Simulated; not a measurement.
Here is the system:

Si₃Ru₂:
```
CELL_PARAMETERS angstrom
     11.13054     0.00000     0.00000
      0.00000     9.00456     0.00000
      0.00000     0.00000     5.56682
ATOMIC_POSITIONS crystal
  Si 0.36916 0.10635 0.60457
  Si 0.63084 0.89365 0.39543
  Si 0.13084 0.39365 0.10457
  Si 0.86916 0.60635 0.89543
  Si 0.86916 0.39365 0.39543
  Si 0.13084 0.60635 0.60457
  Si 0.63084 0.10635 0.89543
  Si 0.36916 0.89365 0.10457
  Si 0.18005 0.06313 0.91216
  Si 0.81995 0.93687 0.08784
  Si 0.31995 0.43687 0.41216
  Si 0.68005 0.56313 0.58784
  Si 0.68005 0.43687 0.08784
  Si 0.31995 0.56313 0.91216
  Si 0.81995 0.06313 0.58784
  Si 0.18005 0.93687 0.41216
  Si 0.42653 0.70722 0.55579
  Si 0.57347 0.29278 0.44421
  Si 0.07347 0.79278 0.05579
  Si 0.92653 0.20722 0.94421
  Si 0.92653 0.79278 0.44421
  Si 0.07347 0.20722 0.55579
  Si 0.57347 0.70722 0.94421
  Si 0.42653 0.29278 0.05579
  Ru 0.50000 0.92493 0.75000
  Ru 0.50000 0.07507 0.25000
  Ru 0.00000 0.57507 0.25000
  Ru 0.00000 0.42493 0.75000
  Ru 0.50000 0.45935 0.75000
  Ru 0.50000 0.54065 0.25000
  Ru 0.00000 0.04065 0.25000
  Ru 0.00000 0.95935 0.75000
  Ru 0.25411 0.31258 0.76294
  Ru 0.74589 0.68742 0.23706
  Ru 0.24589 0.18742 0.26294
  Ru 0.75411 0.81258 0.73706
  Ru 0.75411 0.18742 0.23706
  Ru 0.24589 0.81258 0.76294
  Ru 0.74589 0.31258 0.73706
  Ru 0.25411 0.68742 0.26294
```

This is the PBE-relaxed structure.

**Question.** All from PBE (plane waves, PAW), unless another level is named. Estimate the band gap.

**Answer.** 0.55 eV (direct).

**Question.** Next, the formation energy from the elements (no fitted shifts)?

**Answer.** -0.62 eV/atom.

**Question.** Give the valence-band maximum.

**Answer.** at Γ.

Space group Pbcn. The workflow started from a Materials Project entry (that database holds measured and hypothetical structures alike); the Crystallography Open Database files this formula in space group No. 60, but the cells were not matched. Whether it is the stable phase at ambient conditions was not checked. The cell was relaxed with PBE under the symmetry of its start; its stability against distortions is not shown here. The run is not spin-polarised. The references are the lowest solids computed at this level, not always the standard phases. Scalar-relativistic: spin–orbit coupling is off unless named, which matters more the heavier the elements.

Potentials: the later of the program's two PAW sets.
